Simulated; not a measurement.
# BeTeS and its competing phases

Method: DFT PBE, scalar-relativistic, plane waves, PAW. All cells share a 420 eV cutoff and Γ-centred k meshes spaced at most about 0.3 Å⁻¹ (2π included). No spin polarisation.

Formation energies are uncorrected and refer to the elements' standard structures at the same level.

Temperature and zero-point effects are left out. Weakly bound directions are ill-defined at this level, which has no dispersion term (BeTeS P4/nmm). These runs have no spin–orbit coupling, which can matter for Te. The reference forms of S and Te are held partly by dispersion forces, which this level lacks.

The competitors are the elements and 2 reference phases of this chemical system (from databases or known types: BeS, BeTe), relaxed at the same level; other known phases may be missing.

The candidate was reached from: MgCuAs type (P4/nmm).

```
Be Te S
1.0
     3.81828    0.00000    0.00000
     0.00000    3.81828    0.00000
     0.00000    0.00000   11.36595
Be Te S
2 2 2
Direct
  0.50000 0.50000 0.00000
  0.00000 0.00000 0.00000
  0.00000 0.50000 0.45156
  0.50000 0.00000 0.54844
  0.00000 0.50000 0.90477
  0.50000 0.00000 0.09523
```

Task: Is it stable, and against what?

Result: Not stable. Its formation energy is -0.454 eV/atom. The lowest competing mixture at this composition is this:

| phase | space group | source | share of atoms | ΔE_f (eV/atom) |
| --- | --- | --- | --- | --- |
| Te | - | element | 0.3333 | 0.000 |
| BeS | F-43m (No. 216) | COD | 0.6667 | -1.070 |

The mixture lies at -0.713 eV/atom, and the candidate lies 0.26 eV/atom above it. The candidate matches no cell in the subsets of the Crystallography Open Database and the Materials Project at hand. A phase this far over the hull is unlikely to be made. It holds Te–Te nets (shortest 2.92 Å).
